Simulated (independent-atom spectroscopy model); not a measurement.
# X-ray reflectivity of InSb / Si

Model calculation of the specular X-ray reflectivity by Parratt recursion with Névot-Croce roughness and Henke factors; no beam divergence or background; θ is the grazing angle of incidence, not 2θ. Photon energy 10000 eV; layers from the top.

| layer | density (g/cm³) | thickness (nm) | roughness of its top (nm) |
| --- | --- | --- | --- |
| InSb | 5.58 | 5.14 | 0.81 |
| Si | 2.33 | substrate | 0.89 |

```
θ (°)  log₁₀ R
  0.1    -0.03
 0.15    -0.06
  0.2    -0.41
 0.25    -0.73
  0.3    -1.01
 0.35    -1.27
  0.4    -1.55
 0.45    -1.83
  0.5    -2.15
 0.55    -2.49
  0.6    -2.88
 0.65    -3.31
  0.7    -3.75
 0.75    -4.03
  0.8    -4.05
 0.85    -4.01
  0.9    -4.00
 0.95    -4.06
    1    -4.16
 1.05    -4.30
  1.1    -4.49
 1.15    -4.72
  1.2    -4.98
 1.25    -5.28
  1.3    -5.62
 1.35    -5.96
  1.4    -6.23
 1.45    -6.37
  1.5    -6.43
 1.55    -6.48
  1.6    -6.57
 1.65    -6.69
  1.7    -6.85
 1.75    -7.04
  1.8    -7.27
 1.85    -7.53
  1.9    -7.82
 1.95    -8.12
    2    -8.43
 2.05    -8.72
  2.1    -8.96
```

The reflectivity stays below one half from 0.2° on. Away from its ends the grid shows 1 minimum deeper than 0.02 in log₁₀ R, and log₁₀ R is -9.0 at 2.1°.
